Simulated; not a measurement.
## A decomposition energy, worked out: EuI3

Computed with DFT PBE, scalar-relativistic, plane waves, PAW. Settings: cutoff 420 eV, Γ-centred meshes spaced at most about 0.3 Å⁻¹, and about 0.25 Å⁻¹ or finer for metals (2π included), Gaussian smearing. Spin is collinear.

Formation energies are uncorrected and refer to the elements' standard structures at the same level.

Temperature and zero-point effects are left out. These runs have no spin–orbit coupling, which can matter for I. In such compounds of Eu a zero gap at this level may well be an artefact, since no Hubbard U is applied. The reference form of I is held partly by dispersion forces, which this level lacks. The magnetic state reached may not be the lowest.

A trial structure of EuI3 (reached from: ErSn3 type (Pm-3m); relaxed: space group Pm-3m (No. 221), a = 5.305 Å) has a formation energy of -0.815 eV/atom. At its composition the lowest mixture among the elements and 1 reference phase computed alike (others may be missing) consists of these:

```csv
phase,source,ΔE_f (eV/atom)
I2 (solid),element,0.000
EuI2 (P2_1/c),COD,-1.617
```

Problem. Write the balanced decomposition and find its energy per atom, per formula unit and per mole of formula units.

Solution. Balancing Eu and I gives 2 EuI3 → I2 + 2 EuI2. The left side holds 8 atoms, and the products take 2/8 (I2) and 6/8 (EuI2) of them. The mixture therefore lies at 2/8 × (0.000) + 6/8 × (-1.617) = -1.213 eV/atom. The reaction energy is -1.213 − (-0.815) = -0.398 eV/atom. Times 4 atoms that is -1.592 eV per EuI3, and times 96.485 it is -154 kJ per mole of EuI3. Decomposition is downhill, so the trial structure is unstable against this mixture.
